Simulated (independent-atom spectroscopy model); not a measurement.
Model calculation of the specular X-ray reflectivity by Parratt recursion with Névot-Croce roughness and Henke factors; no beam divergence or background; θ is the grazing angle of incidence, not 2θ. Photon energy 17479.3 eV (λ = 0.7093 Å).

Question: A film of NbN lies on InP (density 4.81 g/cm³, roughness 0.19 nm). What thickness, density and surface roughness give this curve?

```
θ (°)  log₁₀ R
 0.06     0.00
 0.07    -0.01
 0.08    -0.01
 0.09    -0.01
  0.1    -0.01
 0.11    -0.01
 0.12    -0.01
 0.13    -0.01
 0.14    -0.02
 0.15    -0.02
 0.16    -0.03
 0.17    -0.04
 0.18    -0.18
 0.19    -0.69
  0.2    -0.66
 0.21    -1.65
 0.22    -1.07
 0.23    -1.09
 0.24    -1.72
 0.25    -1.92
 0.26    -1.47
 0.27    -1.54
 0.28    -2.08
 0.29    -2.54
  0.3    -1.96
 0.31    -1.85
 0.32    -2.12
 0.33    -2.88
 0.34    -2.69
 0.35    -2.25
 0.36    -2.23
 0.37    -2.57
 0.38    -3.42
 0.39    -3.01
  0.4    -2.58
 0.41    -2.56
 0.42    -2.87
 0.43    -3.78
 0.44    -3.43
 0.45    -2.91
```

Answer: The curve was made with thickness 36 nm, density 8.24 g/cm³ and roughness 0.8 nm. In a fit the fringe spacing fixes the thickness, the fringe contrast, and the critical angle where the film's is the higher one, the density, and the decay at high angle the roughness. Three successive clear minima on this grid, from 0.33° to 0.43°, give λ/(2Δsin θ) ≈ 41 nm without a refraction correction.
